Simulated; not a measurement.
Relaxed GeTe (alpha-GeTe type, space group R3m):

```xyz
2
Lattice="2.0935 1.2087 3.6868 -2.0935 1.2087 3.6868 0.0000 -2.4174 3.6868" Properties=species:S:1:pos:R:3 pbc="T T T"
Ge     0.0000     0.0000     2.5643
Te     0.0000     0.0000     8.4961
```

In this cell atom 1 (Ge, nearest neighbour Te at 2.815 Å; its periodic images, about 4.2 Å or more away, move with it) is moved by s along Cartesian [111], unit vector (0.577, 0.577, 0.577); all other atoms and the cell stay fixed.

Computed with r2SCAN (plane waves to 500 eV, PAW, scalar-relativistic). k mesh 8×8×8 (Γ-centred), Fermi-Dirac smearing 0.05 eV. E stands for the smeared free energy. GeTe was relaxed with its symmetry unable to fall. Spin-orbit coupling is left out, though Te is heavy. ΔE is measured from the undisplaced structure.

| s (Å) | ΔE (meV/cell) |
|---|---|
| -0.280 | 156.7 |
| -0.224 | 93.6 |
| -0.168 | 48.7 |
| -0.112 | 19.7 |
| -0.056 | 4.3 |
| 0.000 | 0.0 |
| 0.056 | 4.2 |
| 0.112 | 14.4 |
| 0.168 | 28.0 |
| 0.224 | 43.0 |
| 0.280 | 57.9 |

Question: What force constant k = d²E/ds² at s = 0 does the table give?

Answer: 2.7 eV/Å². It is the second difference of the nearest points, corrected with the next pair.

Question: With k = 2.72 eV/Å² from the forces, is the well harmonic out to s = 0.280 Å?

Answer: ½ks² = 106.5 meV/cell against the computed 57.9 meV/cell, so the well is softer than harmonic there.

(For displaced atoms, the force is minus the slope of the energy, and its curvature is a force constant, which sets phonon frequencies.)
